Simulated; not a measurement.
The relaxed structure here is a generated cell of Pd: the first start was made by placing the elements on the sites of a structure type, and the end was not matched to a known phase here, so it may be hypothetical. Known forms of Pd include space group No. 225.

One stationary structure of Pd. Space group I4/mmm (No. 139), AFLOW prototype A_tI2_139_a (A_a). These are PBEsol (plane waves to 420 eV, PAW, scalar-relativistic) values and carry that method's errors.

```cif
data_Pd2
_chemical_formula_sum 'Pd2'
_space_group_name_H-M_alt 'I4/mmm'
_space_group_IT_number 139
_space_group_name_Hall '-I 4 2'
_cell_length_a 3.22957
_cell_length_b 3.22957
_cell_length_c 2.81516
_cell_angle_alpha 90.000
_cell_angle_beta 90.000
_cell_angle_gamma 90.000
loop_
_atom_site_label
_atom_site_type_symbol
_atom_site_symmetry_multiplicity
_atom_site_Wyckoff_symbol
_atom_site_fract_x
_atom_site_fract_y
_atom_site_fract_z
_atom_site_occupancy
Pd1 Pd 2 b 0.00000 0.00000 0.50000 1
```
(The calculation used a cell of 1 atom; values per cell refer to that cell.)

```json
{
 "volume_per_atom": "14.68 Å³",
 "density": "12.04 g/cm³",
 "band_gap": "no gap (metallic)",
 "Density of states at the Fermi level": "about 1.6 states/eV/atom (0.05 eV Fermi–Dirac broadening, 22×22×22 k-mesh)",
 "shortest_distances": "Pd–Pd 2.68 Å",
 "k-mesh": "22×22×22"
}
```

No spin polarisation in the result.

The run could not lose the symmetry of its start, so the end can be a saddle point.

It was reached from a disturbed copy of a Pm-3m (No. 221) cell (simple cubic type), against which it lies -0.55 eV/atom.
